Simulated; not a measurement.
An unnamed-code run. Input:

Unnamed-code input:
```yaml
crystal:
  lattice:
    - [5.0275, 0.0, 0.0]
    - [0.0, 8.6378, 0.0]
    - [0.0, 0.0, 9.2833]
  atoms:
    - { symbol: Ga, position: [0.6769, 0.1522, 0.207] }
    - { symbol: Ga, position: [0.3231, 0.8478, 0.707] }
    - { symbol: Ga, position: [0.8231, 0.6522, 0.707] }
    - { symbol: Ga, position: [0.1769, 0.3478, 0.207] }
    - { symbol: Ga, position: [0.6836, 0.8399, 0.0161] }
    - { symbol: Ga, position: [0.3164, 0.1601, 0.5161] }
    - { symbol: Ga, position: [0.8164, 0.3399, 0.5161] }
    - { symbol: Ga, position: [0.1836, 0.6601, 0.0161] }
    - { symbol: Ga, position: [0.1732, 0.0303, 0.0064] }
    - { symbol: Ga, position: [0.8268, 0.9697, 0.5064] }
    - { symbol: Ga, position: [0.3268, 0.5303, 0.5064] }
    - { symbol: Ga, position: [0.6732, 0.4697, 0.0064] }
    - { symbol: Ga, position: [0.6863, 0.154, 0.7942] }
    - { symbol: Ga, position: [0.3137, 0.846, 0.2942] }
    - { symbol: Ga, position: [0.8137, 0.654, 0.2942] }
    - { symbol: Ga, position: [0.1863, 0.346, 0.7942] }
    - { symbol: O, position: [0.978, 0.5122, 0.1416] }
    - { symbol: O, position: [0.022, 0.4878, 0.6416] }
    - { symbol: O, position: [0.522, 0.0122, 0.6416] }
    - { symbol: O, position: [0.478, 0.9878, 0.1416] }
    - { symbol: O, position: [0.3431, 0.8388, 0.906] }
    - { symbol: O, position: [0.6569, 0.1612, 0.406] }
    - { symbol: O, position: [0.1569, 0.3388, 0.406] }
    - { symbol: O, position: [0.8431, 0.6612, 0.906] }
    - { symbol: O, position: [0.0201, 0.8243, 0.1353] }
    - { symbol: O, position: [0.9799, 0.1757, 0.6353] }
    - { symbol: O, position: [0.4799, 0.3243, 0.6353] }
    - { symbol: O, position: [0.5201, 0.6757, 0.1353] }
    - { symbol: O, position: [0.4813, 0.6684, 0.6474] }
    - { symbol: O, position: [0.5187, 0.3316, 0.1474] }
    - { symbol: O, position: [0.0187, 0.1684, 0.1474] }
    - { symbol: O, position: [0.9813, 0.8316, 0.6474] }
    - { symbol: O, position: [0.3432, 0.1684, 0.8804] }
    - { symbol: O, position: [0.6568, 0.8316, 0.3804] }
    - { symbol: O, position: [0.1568, 0.6684, 0.3804] }
    - { symbol: O, position: [0.8432, 0.3316, 0.8804] }
    - { symbol: O, position: [0.6573, 0.5011, 0.4118] }
    - { symbol: O, position: [0.3427, 0.4989, 0.9118] }
    - { symbol: O, position: [0.8427, 0.0011, 0.9118] }
    - { symbol: O, position: [0.1573, 0.9989, 0.4118] }
kpoints:
  mp_grid: { grid: [5, 3, 3] }
hamiltonian:
  xc: r2scan
  pseudopotentials: { kind: paw }
scf:
  occupations: { method: gaussian, width: 0.05 }
relax:
  f_tol: 0.02
  max_steps: 150
  cell: {}
output: { eigenvalues: true }
```

Output (shortened):

```
Relaxation: its limit of steps is 150 (relax.max_steps)
Pseudopotentials: kind: paw
Pseudopotential: Ga, paw, valence charge 13
Pseudopotential: O, paw, valence charge 6
Functional definition: r2SCAN
Crystal: 40 atoms, lattice volume = 403.142 Å³
Basis set: ecut = 500 eV, 10213 PW (Γ), exchange–correlation on 160×256×288 points (64 copies of the dense FFT grid, shifted against one another)
Bands: 216, of which v1, the nominal top of the filled ones, is band 176 counted from 1 (175 counted from 0)
Symmetry: 4 space group operations
Space group: Pna21 (ITA 33), of the structure as read, at distance tolerance 7.4e-5 Å
k-points: 12 of 45 (time reversal used)
PAW frozen core: Ga, regenerated for the run's functional
PAW frozen core: O, regenerated for the run's functional
Initial wavefunctions: pseudopotential atomic-orbital guess
Eigensolver: davidson
Functional: x = r2scan, c = r2scan; τ floored in thin density (d = 2e-4 eV/Å³)
all-band conjugate gradients solve this SCF's bands
SCF 1 converged in 9 iterations: F = -74310.655426 eV  dr2 = 3.22e-8
relax step   1: F+E_penalty+E_count = -74310.65542617 eV  Δ(F+E_penalty+E_count) = +0.000e0 eV  max|allowed force component| = 2.423e-1 eV/Å  Δτ_max = 0.0000 Å  P = +1.529 GPa  Ω = 403.142 Å³  (9 SCF iters, dr2 threshold 1.00e-7 eV, accepted)
density extrapolation: transplant  |δρ|_rms = 9.762e-2 e/Å³  SAD shift = 6.677e-2 e/Å³
Crystal: 40 atoms, lattice volume = 404.571 Å³
Basis set: ecut = 500 eV, 10273 PW (Γ), exchange–correlation on 160×256×288 points (64 copies of the dense FFT grid, shifted against one another)
Initial density: handed on by an earlier stage of this run
Initial wavefunctions: those handed on with the density
SCF 2 converged in 6 iterations: F = -74310.704425 eV  dr2 = 1.12e-6
relax step   2: F+E_penalty+E_count = -74310.70442501 eV  Δ(F+E_penalty+E_count) = -4.900e-2 eV  max|allowed force component| = 1.258e-1 eV/Å  Δτ_max = 0.0157 Å  P = +0.661 GPa  Ω = 404.571 Å³  energy of the carried Pulay correction = -1.221e-3 eV  (6 SCF …
density extrapolation: transplant  |δρ|_rms = 9.743e-2 e/Å³  SAD shift = 6.631e-2 e/Å³
Crystal: 40 atoms, lattice volume = 406.170 Å³
Basis set: ecut = 500 eV, 10277 PW (Γ), exchange–correlation on 160×256×288 points (64 copies of the dense FFT grid, shifted against one another)
SCF 3 converged in 6 iterations: F = -74310.722618 eV  dr2 = 1.20e-6
relax step   3: F+E_penalty+E_count = -74310.72261790 eV  Δ(F+E_penalty+E_count) = -1.819e-2 eV  max|allowed force component| = 6.093e-2 eV/Å  Δτ_max = 0.0125 Å  P = -0.192 GPa  Ω = 406.170 Å³  energy of the carried Pulay correction = -2.580e-3 eV  (6 SCF …
density extrapolation: transplant  |δρ|_rms = 9.721e-2 e/Å³  SAD shift = 1.426e-1 e/Å³
Crystal: 40 atoms, lattice volume = 405.870 Å³
Basis set: ecut = 500 eV, 10293 PW (Γ), exchange–correlation on 160×256×288 points (64 copies of the dense FFT grid, shifted against one another)
SCF 4 converged in 8 iterations: F = -74310.731048 eV  dr2 = 1.65e-8
relax step   4: F+E_penalty+E_count = -74310.73104835 eV  Δ(F+E_penalty+E_count) = -8.430e-3 eV  max|allowed force component| = 1.362e-2 eV/Å  Δτ_max = 0.0238 Å  P = +0.106 GPa  Ω = 405.870 Å³  energy of the carried Pulay correction = -2.326e-3 eV  (8 SCF …
density extrapolation: transplant  |δρ|_rms = 9.723e-2 e/Å³  SAD shift = 8.696e-3 e/Å³
Crystal: 40 atoms, lattice volume = 406.085 Å³
Basis set: ecut = 500 eV, 10297 PW (Γ), exchange–correlation on 160×256×288 points (64 copies of the dense FFT grid, shifted against one another)
SCF 5 converged in 6 iterations: F = -74310.731152 eV  dr2 = 2.19e-8
relax step   5: F+E_penalty+E_count = -74310.73115203 eV  Δ(F+E_penalty+E_count) = -1.037e-4 eV  max|allowed force component| = 2.825e-3 eV/Å  Δτ_max = 0.0017 Å  P = -0.007 GPa  Ω = 406.085 Å³  energy of the carried Pulay correction = -2.508e-3 eV  (6 SCF …
Crystal: 40 atoms, lattice volume = 406.085 Å³
Initial wavefunctions: pseudopotential atomic-orbital guess (no wavefunctions were taken with the density)
SCF 6 converged in 5 iterations: F = -74310.733775 eV  dr2 = 1.28e-10
relax step   6: F+E_penalty+E_count = -74310.73377545 eV  Δ(F+E_penalty+E_count) = -2.623e-3 eV  max|allowed force component| = 2.793e-3 eV/Å  Δτ_max = 0.0000 Å  P = -0.010 GPa  Ω = 406.085 Å³  stress off target by 1.79e-2 GPa  SCF on the basis re-selected at …
SCF converged after 5 iterations
Stability not checked: this state was not tested for a lower state beside it, because too few of the mixer's solves of this state at the end of the SCF gave a …
Free energy (F): -74310.733775 eV
Harris-Foulkes:  -74310.733775 eV  (|F-HF|=8.88e-10)
Internal energy: -74310.733775 eV  (E = F + TS)
E sigma→0 (E₀):  -74310.733775 eV
Fermi energy:    9.765603 eV
--- Per-component energies (eV) ---
  E_band       = -465.495074
  E_kinetic    = 6103.645631
  E_local      = -35645.247716  (includes V_loc(G=0)·N_el)
  E_nonlocal   = 8123.011824
  E_hartree    = 16091.283444
  E_xc         = -2736.645465
  E_vxc        = -3452.943703  (∫ρ·V_xc dr)
  E_paw        = -36075.943415  (= ΣΔE_a)
  E_vpaw       = -7982.466607  (= ΣTr[D̂ρ^β])
  E_aug_tail   = 0.024167  (compensation charges beyond the density's cutoff)
  E_vtau       = 205.915809  (kinetic-family band-sum trace: ∫τ·v_τ [+ j·A + Jᵃ·Aᵃ] dr)
  E_ewald      = -30159.646546
  E_core_change = -11.215700  (= ΣΔE_core)
  E_smearing   =  0.000000  (= −TS)
  E_closure    =  0.000000  (closes the sum)
  Σ components = -74310.733775   (vs F -74310.733775, Δ=0.00e0)
--- Forces (eV/Å), atoms counted from 1 ---
  atom   1  Ga    -0.00115168    -0.00048616     0.00103643
  atom   2  Ga     0.00115168     0.00048616     0.00103643
  atom   3  Ga     0.00115168    -0.00048616     0.00103643
  atom   4  Ga    -0.00115168     0.00048616     0.00103643
  atom   5  Ga     0.00024010    -0.00174048    -0.00031429
  atom   6  Ga    -0.00024010     0.00174048    -0.00031429
  atom   7  Ga    -0.00024010    -0.00174048    -0.00031429
  atom   8  Ga     0.00024010     0.00174048    -0.00031429
  atom   9  Ga    -0.00071882    -0.00279275    -0.00033055
  atom  10  Ga     0.00071882     0.00279275    -0.00033055
  atom  11  Ga     0.00071882    -0.00279275    -0.00033055
  atom  12  Ga    -0.00071882     0.00279275    -0.00033055
  atom  13  Ga     0.00139306     0.00023869    -0.00065602
  atom  14  Ga    -0.00139306    -0.00023869    -0.00065602
  atom  15  Ga    -0.00139306     0.00023869    -0.00065602
  atom  16  Ga     0.00139306    -0.00023869    -0.00065602
  atom  17  O      0.00029827    -0.00017993     0.00173351
  atom  18  O     -0.00029827     0.00017993     0.00173351
  atom  19  O     -0.00029827    -0.00017993     0.00173351
  atom  20  O      0.00029827     0.00017993     0.00173351
  atom  21  O     -0.00252272     0.00023495    -0.00087783
  atom  22  O      0.00252272    -0.00023495    -0.00087783
  atom  23  O      0.00252272     0.00023495    -0.00087783
  atom  24  O     -0.00252272    -0.00023495    -0.00087783
  atom  25  O      0.00121951     0.00064475     0.00200670
  atom  26  O     -0.00121951    -0.00064475     0.00200670
  atom  27  O     -0.00121951     0.00064475     0.00200670
  atom  28  O      0.00121951    -0.00064475     0.00200670
  atom  29  O     -0.00058402     0.00067682     0.00021996
  atom  30  O      0.00058402    -0.00067682     0.00021996
  atom  31  O      0.00058402     0.00067682     0.00021996
  atom  32  O     -0.00058402    -0.00067682     0.00021996
  atom  33  O     -0.00085402     0.00133557    -0.00185472
  atom  34  O      0.00085402    -0.00133557    -0.00185472
  atom  35  O      0.00085402     0.00133557    -0.00185472
  atom  36  O     -0.00085402    -0.00133557    -0.00185472
  atom  37  O     -0.00159304     0.00130441    -0.00095459
  atom  38  O      0.00159304    -0.00130441    -0.00095459
  atom  39  O      0.00159304     0.00130441    -0.00095459
  atom  40  O     -0.00159304    -0.00130441    -0.00095459
  max |Σ_I F_I| component: 3.44e-5 eV/Å
--- Stress (GPa, compression-positive) ---
       -0.001105       0.000000       0.000000
        0.000000      -0.010855       0.000000
        0.000000       0.000000      -0.017924
  P = ⅓ Tr σ = -0.0100 GPa (-0.100 kbar)
  The stress holds the Pulay correction. Without it, at fixed plane waves, as pw.x and ABINIT print it: P = -0.1443 GPa
  The stress includes an estimate of the error left by incomplete SCF convergence (largest component -0.0001 GPa).
--- Band table (eV; the first three rows and the last of 12) ---
  k-point 0: bands = ["-11.8066", "-11.4038", "-11.0982", "-11.0179", "-10.8995", "-10.6805", "-10.6040", "-10.5189", "-10.4863", "-10.4244", "-10.3778", "-10.3673", "-10.1821", "-10.1696", "-10.0106", "-9.9369", "-9.9121", "-9.7676", "-9.6751", "-9.6468", …
  k-point 1: bands = ["-11.7330", "-11.5453", "-11.0580", "-10.9620", "-10.9276", "-10.7791", "-10.5269", "-10.4760", "-10.4626", "-10.4301", "-10.3824", "-10.3791", "-10.1749", "-10.1687", "-9.9850", "-9.9358", "-9.9139", "-9.8311", "-9.6661", "-9.6421", …
  k-point 2: bands = ["-11.7179", "-11.5005", "-11.2013", "-11.0537", "-10.8120", "-10.6393", "-10.5562", "-10.5423", "-10.4415", "-10.4298", "-10.3784", "-10.3720", "-10.2043", "-10.1974", "-9.9918", "-9.9627", "-9.8589", "-9.7854", "-9.6588", "-9.6344", …
  k-point 11: bands = ["-11.3104", "-11.2173", "-11.0882", "-11.0315", "-10.7829", "-10.7333", "-10.6510", "-10.6263", "-10.5030", "-10.4701", "-10.4209", "-10.4010", "-10.1683", "-10.1418", "-10.0983", "-10.0562", "-9.9327", "-9.8671", "-9.7935", "-9.7542", …
  band table: 216 of 216 bands, residual norms ≤ 1.0e-3 eV
--- Relaxed structure (5 steps of the walk, 5 accepted, 1 SCFs on fresh bases) ---
  F+E_penalty+E_count = -74310.73377545 eV   max|allowed force component| = 2.793e-3 eV/Å   (the final SCF, on the basis selected at the relaxed cell)
to start a new deck from the relaxed geometry:
  cell:  # Å, volume = 406.0846 Å³
    - [5.042249978133318, 0.0, 0.0]
    - [0.0, 8.673244140785087, 0.0]
    - [0.0, 0.0, 9.28561335282748]
  atoms:
    - { symbol: Ga, position: [0.6784706812964328, 0.151744382255862, 0.2069473408862325] }
    - { symbol: Ga, position: [0.3215293187035672, 0.8482556177441382, 0.7069473408862325] }
    - { symbol: Ga, position: [0.8215293187035672, 0.6517443822558618, 0.7069473408862325] }
    - { symbol: Ga, position: [0.1784706812964329, 0.348255617744138, 0.2069473408862325] }
    - { symbol: Ga, position: [0.687620765259165, 0.8383615795855874, 0.017634805531955504] }
    - { symbol: Ga, position: [0.31237923474083495, 0.1616384204144126, 0.5176348055319553] }
    - { symbol: Ga, position: [0.8123792347408348, 0.3383615795855873, 0.5176348055319553] }
    - { symbol: Ga, position: [0.18762076525916507, 0.6616384204144126, 0.017634805531955504] }
    - { symbol: Ga, position: [0.17888400679671032, 0.03205118201419273, 0.004573627928793782] }
    - { symbol: Ga, position: [0.8211159932032897, 0.9679488179858075, 0.5045736279287936] }
    - { symbol: Ga, position: [0.32111599320328965, 0.5320511820141927, 0.5045736279287936] }
    - { symbol: Ga, position: [0.6788840067967105, 0.46794881798580723, 0.004573627928793782] }
    - { symbol: Ga, position: [0.6923842026175041, 0.15069121150795964, 0.795287902860582] }
    - { symbol: Ga, position: [0.30761579738249606, 0.8493087884920402, 0.29528790286058204] }
    - { symbol: Ga, position: [0.807615797382496, 0.6506912115079597, 0.29528790286058204] }
    - { symbol: Ga, position: [0.19238420261750394, 0.3493087884920403, 0.795287902860582] }
    - { symbol: O, position: [0.9778360589208989, 0.5118675958660219, 0.14156170279729077] }
    - { symbol: O, position: [0.022163941079101055, 0.4881324041339779, 0.6415617027972905] }
    - { symbol: O, position: [0.5221639410791011, 0.011867595866022007, 0.6415617027972905] }
    - { symbol: O, position: [0.477836058920899, 0.9881324041339781, 0.14156170279729077] }
    - { symbol: O, position: [0.346520746704855, 0.840872135987727, 0.9064542423850654] }
    - { symbol: O, position: [0.6534792532951451, 0.15912786401227288, 0.4064542423850656] }
    - { symbol: O, position: [0.15347925329514503, 0.3408721359877271, 0.4064542423850656] }
    - { symbol: O, position: [0.8465207467048549, 0.6591278640122729, 0.9064542423850654] }
    - { symbol: O, position: [0.027054671825993633, 0.8246421232952517, 0.13520292032421521] }
    - { symbol: O, position: [0.9729453281740066, 0.17535787670474837, 0.6352029203242152] }
    - { symbol: O, position: [0.4729453281740064, 0.32464212329525155, 0.6352029203242152] }
    - { symbol: O, position: [0.5270546718259937, 0.6753578767047482, 0.13520292032421521] }
    - { symbol: O, position: [0.47903556787224344, 0.6674964040467171, 0.6467781975526502] }
    - { symbol: O, position: [0.5209644321277567, 0.3325035959532829, 0.1467781975526503] }
    - { symbol: O, position: [0.02096443212775671, 0.16749640404671712, 0.1467781975526503] }
    - { symbol: O, position: [0.9790355678722432, 0.8325035959532828, 0.6467781975526502] }
    - { symbol: O, position: [0.34945002878944903, 0.1708532733056975, 0.8796875451328062] }
    - { symbol: O, position: [0.650549971210551, 0.8291467266943024, 0.37968754513280645] }
    - { symbol: O, position: [0.15054997121055103, 0.6708532733056974, 0.37968754513280645] }
    - { symbol: O, position: [0.8494500287894491, 0.3291467266943025, 0.8796875451328062] }
    - { symbol: O, position: [0.6507806899323499, 0.4981430529711694, 0.4120717146004076] }
    - { symbol: O, position: [0.34921931006765006, 0.5018569470288307, 0.9120717146004074] }
    - { symbol: O, position: [0.8492193100676502, -0.0018569470288306213, 0.9120717146004074] }
    - { symbol: O, position: [0.15078068993234992, 1.0018569470288305, 0.4120717146004076] }
```

Cost: roughly 19 core-minutes on shared cores.

Space group Pna2_1. The start of the workflow was typed in or built on a structure type; neither database checked (COD, Materials Project) lists it. It is not the phase usual at ambient conditions, which is monoclinic β-Ga2O3 (space group No. 12), but has the space group of the metastable κ phase. The r²SCAN relaxation kept the symmetry of its start; its stability against distortions is not shown here. Spin–orbit coupling is left out wherever it is not named.

Potentials: the later of the program's two PAW sets.

The unnamed code is a plane-wave DFT program.
